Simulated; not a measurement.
Input file for the unnamed code:

Unnamed-code input:
```yaml
crystal:
  lattice:
    - [0.0, 2.582151768, 2.582151768]
    - [2.582151768, 0.0, 2.582151768]
    - [2.582151768, 2.582151768, 0.0]
  atoms:
    - { symbol: Ru, position: [0.0, 0.0, 0.0] }
    - { symbol: Nb, position: [0.5, 0.5, 0.5] }
kpoints:
  mp_grid: { grid: [24, 24, 24] }
hamiltonian:
  xc: r2scan
  pseudopotentials: { paw: { folder: ./paw }, kind: paw }
scf:
  occupations: { method: fermi_dirac, width: 0.1 }
elastic: { mode: relaxed_ion, stencil: two_point, amplitude: 0.005, f_tol: 0.0005 }
```

Output (shortened):

```
Pseudopotentials: kind: paw
Pseudopotential: Ru, paw, valence charge 16
Pseudopotential: Nb, paw, valence charge 13
Functional definition: r2SCAN
Crystal: 2 atoms, lattice volume = 34.433 Å³
Basis set: ecut = 500 eV, 893 PW (Γ), exchange–correlation on 108×108×108 points (64 copies of the dense FFT grid, shifted against one another)
Bands: 19, of which v1, the nominal top of the filled ones, is band 15 counted from 1 (14 counted from 0)
Symmetry: 48 space group operations
Space group: Fm-3m (ITA 225), of the structure as read, at distance tolerance 3.3e-5 Å
k-points: 413 of 13824
PAW frozen core: Ru, regenerated for the run's functional
PAW frozen core: Nb, regenerated for the run's functional
Initial density: superposition of atomic densities (chi_scale 0.1, normalization cell, long waves kept (reshape's long-wave potential 0.00 eV rms))
Initial wavefunctions: pseudopotential atomic-orbital guess
Eigensolver: davidson
Functional: x = r2scan, c = r2scan; τ floored in thin density (d = 2e-4 eV/Å³)
all-band conjugate gradients solve this SCF's bands
SCF 1 converged in 14 iterations: F = -10453.743541 eV  dr2 = 2.64e-15
Crystal: 2 atoms, lattice volume = 34.433 Å³
Initial density: handed on by an earlier stage of this run
Initial wavefunctions: those handed on with the density
SCF 2 converged in 2 iterations: F = -10453.743541 eV  dr2 = 4.17e-16
density extrapolation: transplant  |δρ|_rms = 5.814e-2 e/Å³  SAD shift = 7.844e-3 e/Å³
Crystal: 2 atoms, lattice volume = 34.261 Å³
Symmetry: 16 space group operations
k-points: 1063 of 13824
SCF 3 converged in 10 iterations: F = -10453.742496 eV  dr2 = 6.42e-14
density extrapolation: first-order (α = -2.000)  |δρ|_rms = 5.815e-2 e/Å³  SAD shift = 7.778e-3 e/Å³
Crystal: 2 atoms, lattice volume = 34.605 Å³
SCF 4 converged in 9 iterations: F = -10453.742751 eV  dr2 = 3.27e-15
density extrapolation: transplant  |δρ|_rms = 5.814e-2 e/Å³  SAD shift = 4.193e-3 e/Å³
Crystal: 2 atoms, lattice volume = 34.433 Å³
Symmetry: 8 space group operations
k-points: 1963 of 13824
SCF 5 converged in 11 iterations: F = -10453.743584 eV  dr2 = 5.47e-15
density extrapolation: first-order (α = -2.000)  |δρ|_rms = 5.814e-2 e/Å³  SAD shift = 4.193e-3 e/Å³
Crystal: 2 atoms, lattice volume = 34.433 Å³
SCF 6 converged in 9 iterations: F = -10453.743584 eV  dr2 = 1.40e-14
SCF converged after 2 iterations
Free energy (F): -10453.743541 eV
Harris-Foulkes:  -10453.743541 eV  (|F-HF|=3.64e-12)
Internal energy: -10453.701574 eV  (E = F + TS)
E sigma→0 (E₀):  -10453.722558 eV
Entropy (-TS):   -0.041967 eV (-20.984 meV/atom)
Fermi energy:    18.430910 eV
--- Per-component energies (eV) ---
  E_band       = -221.068618
  E_kinetic    = 833.327834
  E_local      = -2294.479378  (includes V_loc(G=0)·N_el)
  E_nonlocal   = 513.319470
  E_hartree    = 786.904634
  E_xc         = -322.216054
  E_vxc        = -460.874048  (∫ρ·V_xc dr)
  E_paw        = -6621.448959  (= ΣΔE_a)
  E_vpaw       = -417.785909  (= ΣTr[D̂ρ^β])
  E_aug_tail   = 0.000709  (compensation charges beyond the density's cutoff)
  E_vtau       = 31.613435  (kinetic-family band-sum trace: ∫τ·v_τ [+ j·A + Jᵃ·Aᵃ] dr)
  E_ewald      = -3348.606448
  E_core_change = -0.503383  (= ΣΔE_core)
  E_smearing   = -0.041967  (= −TS)
  E_closure    = 0.000000  (closes the sum)
  Σ components = -10453.743541   (vs F -10453.743541, Δ=0.00e0)
--- Forces (eV/Å), atoms counted from 1 ---
  atom   1  Ru     0.00000000     0.00000000     0.00000000
  atom   2  Nb     0.00000000     0.00000000     0.00000000
  max |Σ_I F_I| component: 0.0 eV/Å
--- Stress (GPa, compression-positive) ---
        0.105578       0.000000       0.000000
        0.000000       0.105578       0.000000
        0.000000       0.000000       0.105578
  P = ⅓ Tr σ = 0.1056 GPa (1.056 kbar)
  The stress holds the Pulay correction. Without it, at fixed plane waves, as pw.x and ABINIT print it: P = 0.0358 GPa
  The stress includes an estimate of the error left by incomplete SCF convergence (largest component 0.0000 GPa).
--- Band table (eV; the first three rows and the last of 413) ---
  k-point 0: bands = ["-55.8868", "-38.6330", "-25.2004", "-25.2004", "-25.2004", "-13.8942", "-13.8942", "-13.8942", "11.5719", "13.7427", "13.7427", "14.3438", "14.3438", "14.3438", "22.1095", "22.1095", "22.1095", "24.4107", "24.4107"]
  k-point 1: bands = ["-55.8867", "-38.6330", "-25.2005", "-25.2004", "-25.2004", "-13.8980", "-13.8958", "-13.8958", "11.6151", "13.7700", "13.7700", "14.3439", "14.3697", "14.3697", "22.0601", "22.0799", "22.0799", "24.3000", "24.3000"]
  k-point 2: bands = ["-55.8865", "-38.6330", "-25.2008", "-25.2003", "-25.2003", "-13.9089", "-13.9002", "-13.9002", "11.7436", "13.8517", "13.8517", "14.3455", "14.4472", "14.4472", "21.9165", "21.9905", "21.9905", "23.9914", "23.9914"]
  k-point 412: bands = ["-55.8809", "-38.6231", "-25.2485", "-25.2485", "-25.1993", "-14.0151", "-13.9727", "-13.9727", "14.4960", "14.4960", "15.0532", "15.1400", "17.3712", "17.8187", "18.5529", "20.4572", "20.4572", "20.6744", "22.9583"]
  band table: 19 of 19 bands, residual norms ≤ 1.0e-3 eV
--- Elastic constants: 2 strain directions × 2 members + reference (group order 48) ---
  dense FFT box of the reference and of every strained cell: 27×27×27
  strains applied: 11, 23; error gains: componentwise 1.00 (the most a stress slope's error grows in a printed constant), spectral 1.73 (1 for all six strains …
  C = ∂σ_k/∂η_j (tension-positive GPa; Voigt order 11 22 33 23 13 12):
       341.509    129.932    129.932      0.000      0.000      0.000
       129.932    341.509    129.932      0.000      0.000      0.000
       129.932    129.932    341.509      0.000      0.000      0.000
         0.000      0.000      0.000    -15.828      0.000      0.000
         0.000      0.000      0.000      0.000    -15.828      0.000
         0.000      0.000      0.000      0.000      0.000    -15.828
  reference stress σ⁰ (GPa):     -0.106     -0.106     -0.106      0.000      0.000      0.000
  moduli (Voigt/Reuss/Hill, GPa): K = 200.46/200.46/200.46   G = 32.82/-29.30/1.76   E = 5.26   ν = 0.496
  mechanically stable: NO (min eigenvalue of sym C = -15.83 GPa)
  strain η (Voigt 11):  stress-route row diagonal C_11 = 341.51 GPa, energy-path curvature d²(F+E_count+ΔE)/dδ²/Ω₀ = 341.72 GPa
         δ    σ_11 (GPa)             F (eV)   n_scf  n_hpsi   n_pw
    -5.000e-3      -1.8552      -10453.7424958      10  423088    895   relax 0 steps, max|allowed force component| 0.0 eV/Å
     5.000e-3       1.5599      -10453.7427511       9  371350    901   relax 0 steps, max|allowed force component| 0.0 eV/Å
  strain η (Voigt 23):  stress-route row diagonal C_44 = -15.83 GPa, energy-path curvature d²(F+E_count+ΔE)/dδ²/Ω₀ = -15.58 GPa
         δ    σ_23 (GPa)             F (eV)   n_scf  n_hpsi   n_pw
    -5.000e-3       0.0791      -10453.7435836      11  860690    899   relax 0 steps, max|allowed force component| 0.0 eV/Å
     5.000e-3      -0.0791      -10453.7435836       9  671837    899   relax 0 steps, max|allowed force component| 0.0 eV/Å
```

Cost: about 9 core-minutes (a rough figure) on shared cores.

The start of the workflow was typed in or built on a structure type; neither database checked (COD, Materials Project) lists it. COD files the formula under space group No. 123, 221, so this rock-salt cell is a hypothetical model. The r²SCAN relaxation kept the symmetry of its start. At this level the phase is mechanically unstable (C₄₄ is negative), so the printed Reuss and Hill shear moduli, E and ν have no physical meaning. The run is not spin-polarised. Its formation energy is positive at this level. As this level gives no gap, shear constants depend on the k-mesh and smearing (Fermi–Dirac, 0.1 eV here). Scalar-relativistic: spin–orbit coupling is off unless named, which matters more the heavier the elements.

Potentials: the earlier of the program's two PAW sets. The files were generated under PBE; for other functionals the program regenerates the frozen cores, and for LDA and PBEsol the local potential too.

The unnamed code is a plane-wave DFT program.
